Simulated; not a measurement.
### Question
Monolayer Sc$_{2}$F$_{2}$N (M2XT2 MXene (fcc sites)-type, P-3m1 in the vacuum cell, 5 atoms) is relaxed with PBE in a plane-wave PAW code. What in-plane lattice and thickness result?

### Answer
a = 3.196 Å; 4.83 Å between the outermost nuclei.

Electronic character: metallic. Work function: 3.79 eV. Highest zone-centre frequency: 546 cm^-1. Dynamical stability at Γ: no clearly imaginary mode.

The layer was typed in or built on a layer type; whether it exists free-standing was not checked. Symmetry was held in the PBE relaxation. The workflow began spin-polarised and lost its moments. As this level gives no gap, phonon frequencies hold no LO–TO term and depend on the k-mesh and smearing (Fermi–Dirac, 0.1 eV here).

Potentials: the later of the program's two PAW sets.
